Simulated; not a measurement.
Input:

TiBe₂:
```xyz
6
Lattice="0.0000 3.2163 3.2163 3.2163 0.0000 3.2163 3.2163 3.2163 0.0000" Properties=species:S:1:pos:R:3 pbc="T T T"
Ti     4.8244     4.8244     4.8244
Ti     3.2163     3.2163     3.2163
Be     2.4122     0.8041     2.4122
Be     0.8041     0.8041     0.8041
Be     0.8041     2.4122     2.4122
Be     2.4122     2.4122     0.8041
```
The run is spin-polarised.

This is the r²SCAN-relaxed structure.

Task: All from the unnamed program at the r²SCAN level (PAW), unless another level is named. Estimate the magnetic order.

Result: ferromagnetic.

Space group Fd-3m (cubic Laves (MgCu2 type)). The first step of the workflow began from a Materials Project structure, measured or hypothetical; the Crystallography Open Database copy checked does not list it. Its standing as an ambient phase is unchecked. The r²SCAN relaxation kept the symmetry of its start; its stability against distortions is not shown here. Magnetic state: ferromagnetic, chosen from 4 collinear starts compared on coarse meshes (ties went to the first, and starts can fall back to one state), not a proven ground state. Other orbital occupations within this spin state were not tried.

Potentials: the later of the program's two PAW sets.
